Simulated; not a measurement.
# AlB2-type RaAu2

Level of theory: DFT, PBEsol, scalar-relativistic, no spin polarisation; plane waves to 600 eV with PAW datasets, 8×8×8 k-mesh, Gaussian smearing of 0.05 eV; PAW files: the program's generated set soft_2.

```xyz
3
Lattice="4.8180 0.0000 0.0000 -2.4090 4.1725 0.0000 0.0000 0.0000 4.2859" Properties=species:S:1:pos:R:3 pbc="T T T"
Ra    0.0000    0.0000    0.0000
Au    0.0000    2.7817    2.1429
Au    2.4090    1.3908    2.1429
```

This is a trial structure made by placing the elements on a prototype's sites, so it needn't be the stable form.

The cell is relaxed to zero pressure at this level.

The cell has space group P6/mmm (read at 0.01 Å). In it the stress is -0.05, -0.05, -0.15, 0.00, 0.00, 0.00 GPa, so the shape isn't fully relaxed, and the largest force component 0.000 eV/Å. Each change below starts from this cell, without further relaxation. Stress is in GPa, positive in compression, in the order xx, yy, zz, yz, xz, xy; energies are counted from the cell above and are free energies with the smearing's entropy, which match forces and stress in a metal.

What happens when atom 3 (Au) is moved by 0.05 Å along y?

The energy changes by 5.3 meV per cell, and the force on it along the shift is -0.207 eV/Å (−F/u = 4.14 eV/Å²). Stress: 0.46, -0.41, -0.15, 0.00, 0.00, 0.00.
| atom | Fx (eV/Å) | Fy | Fz |
| --- | --- | --- | --- |
| Ra1 | 0.000 | 0.065 | 0.000 |
| Au2 | 0.000 | 0.142 | 0.000 |
| Au3 | 0.000 | -0.207 | 0.000 |
In a harmonic crystal the energy would rise by −½F·u = ½ × 4.14 × 0.05² eV = 5.2 meV, close to the run's value; the rest is anharmonic or numerical.

What stress follows from an engineering strain of -1 % in xz, atoms carried along?

-0.05, -0.05, -0.15, 0.00, 0.24, 0.00 GPa; the energy changes by 0.6 meV per cell.
The change of the stress over the strain gives a clamped-atom stiffness of about 24 GPa for this component.

 Scalar-relativistic only: spin–orbit splittings of the heavy atoms' levels are missing.

Timing: 3 timed runs behind this (PBEsol single point; inputs of 3 atoms) took 11 to 13 s of wall time each, on 4 threads (processor not recorded). The program was a development build.
